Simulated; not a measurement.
## How far is this AlB2N3 from the hull?

All numbers below come from DFT PBE, scalar-relativistic, plane waves, PAW. Settings: cutoff 420 eV, Γ-centred meshes spaced at most about 0.3 Å⁻¹ (2π included), Gaussian smearing. No spin polarisation.

Energies over the elements count from the elements' standard structures at the same level (N₂ as a molecule), with no fitted energy shifts.

All energies are static (0 K, no zero-point motion). No dispersion correction is applied, so the spacing and binding between layers, chains or molecules are poorly described (AlB2N3 Cmmm, BN P6_3/mmc).

The competitors are the elements and 6 reference phases of this chemical system (from databases or known types, among them AlBN2, AlN, B13N2, BN), relaxed at the same level; other known phases may be missing.

The candidate was reached from: Li2PrO3 type (Cmmm).

```cif
data_structure
_symmetry_space_group_name_H-M 'Cmmm'
_symmetry_Int_Tables_number 65
_cell_length_a 7.1745
_cell_length_b 8.3886
_cell_length_c 2.6211
_cell_angle_alpha 90.000
_cell_angle_beta 90.000
_cell_angle_gamma 90.000
_cell_volume 157.75
loop_
_atom_site_label
_atom_site_type_symbol
_atom_site_symmetry_multiplicity
_atom_site_Wyckoff_symbol
_atom_site_fract_x
_atom_site_fract_y
_atom_site_fract_z
_atom_site_occupancy
Al1 Al 2 a 0.00000 0.00000 0.00000 1
B1 B 4 h 0.36518 0.00000 0.50000 1
N1 N 2 b 0.50000 0.00000 0.00000 1
N2 N 4 h 0.17893 0.00000 0.50000 1
```

Question: Into what would it decompose?

Answer: Its formation energy is -0.402 eV/atom. The lowest competing mixture at this composition is this:

```csv
phase,space group,source,share of atoms,ΔE_f (eV/atom)
AlN,P6_3mc (No. 186),COD,0.3333,-1.368
BN,P6_3/mmc (No. 194),Materials Project,0.6667,-1.252
```

The mixture lies at -1.291 eV/atom, and the candidate lies 0.89 eV/atom above it. The candidate matches no cell in the subsets of the Crystallography Open Database and the Materials Project at hand. The margin is far too high for a likely synthesis. 
